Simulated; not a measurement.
LiNbO3:
```xyz
10
Lattice="2.5922 1.4966 4.5632 -2.5922 1.4966 4.5632 0.0000 -2.9932 4.5632" Properties=species:S:1:pos:R:3 pbc="T T T"
Li     0.0000     0.0000    10.2671
Li     0.0000     0.0000     3.4224
Nb     0.0000     0.0000     0.0000
Nb     0.0000     0.0000     6.8447
O     -0.6304     1.4966     7.9855
O      0.6304    -1.4966     5.7040
O     -0.9809    -1.2943     7.9855
O      0.9809     1.2943     5.7040
O      1.6113    -0.2023     7.9855
O     -1.6113     0.2023     5.7040
```

Relaxed with r²SCAN. Special points in fractions of this cell's reciprocal vectors: Γ (0.000, 0.000, 0.000); T (0.500, 0.500, 0.500); H2 (0.762, 0.238, 0.500); H0 (0.500, -0.238, 0.238); L (0.500, 0.000, 0.000); S0 (0.369, -0.369, 0.000); S2 (0.631, 0.000, 0.369); F (0.500, 0.000, 0.500).

Task: List the band energies nearest the valence-band maximum at these points for DFT-r²SCAN with PAW potentials.

Result: In eV from the valence-band maximum; about four levels below and three above (degenerate sets whole), none deeper than 8.9 eV; points with the same levels are listed once.

```json
[
 {"k": "Γ", "below": "-0.28 -0.28 -0.21 -0.21 -0.06", "above": "3.03 3.03 3.18"},
 {"k": "T", "below": "-0.31 -0.31 -0.31 -0.31", "above": "4.64 4.64 4.92 4.92 4.92 4.92"},
 {"k": "H2", "below": "-0.81 -0.81 -0.36 -0.36", "above": "3.92 3.92 4.63 4.63"},
 {"k": "L", "below": "-0.29 -0.29 -0.23 -0.23", "above": "4.60 4.60 4.64 4.64"},
 {"k": "S0", "below": "-0.96 -0.58 -0.42 -0.19", "above": "3.54 4.15 4.60"},
 {"k": "F", "below": "-0.98 -0.44 -0.32 -0.28", "above": "2.98 4.04 4.42"}
]
```

Space group R-3c. The first step of the workflow began from a Materials Project structure, measured or hypothetical; the Crystallography Open Database files this formula in space group No. 167, but the cells were not matched. It is not the phase usual at ambient conditions (space group No. 161). Symmetry was held in the r²SCAN relaxation. At this level the phase is dynamically unstable (imaginary phonons). The run is not spin-polarised. Scalar-relativistic: spin–orbit coupling is off unless named, which matters more the heavier the elements.

Potentials: the earlier of the program's two PAW sets. The files were generated under PBE; for other functionals the program regenerates the frozen cores, and for LDA and PBEsol the local potential too.
